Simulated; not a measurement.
**CrWN2: balancing the decomposition**

Computed with DFT PBE, scalar-relativistic, plane waves, PAW. All cells share a 420 eV cutoff and Γ-centred k meshes spaced at most about 0.3 Å⁻¹ (about 0.25 or finer for metals, 2π included). Spin is collinear in cells that carry moments; the others ran without spin or lost their moments.

Formation energies are uncorrected and refer to the elements' standard structures at the same level (N₂ as a molecule).

These are static total energies at zero pressure. Spin–orbit coupling, which can matter for W, is left out. The magnetic state reached may not be the lowest.

A trial structure of CrWN2 (reached from: random cell; relaxed: space group P4/mmm (No. 123), a = 3.031 Å, c = 4.213 Å) has a formation energy of -0.097 eV/atom. At its composition the lowest mixture among the elements and 12 reference phases computed alike (others may be missing) consists of these:

```tsv
phase	source	ΔE_f (eV/atom)
Cr2N (P-31m)	COD	-0.386
W2N3 (Cm)	Materials Project	-0.440
```

**Question.** Write the balanced decomposition and find its energy per atom, per formula unit and per mole of formula units.

**Answer.** Balancing Cr, W and N gives 2 CrWN2 → Cr2N + W2N3. The left side holds 8 atoms, and the products take 3/8 (Cr2N) and 5/8 (W2N3) of them. The mixture therefore lies at 3/8 × (-0.386) + 5/8 × (-0.440) = -0.420 eV/atom. The reaction energy is -0.420 − (-0.097) = -0.323 eV/atom. Times 4 atoms that is -1.292 eV per CrWN2, and times 96.485 it is -125 kJ per mole of CrWN2. Decomposition is downhill, so the trial structure is unstable against this mixture.
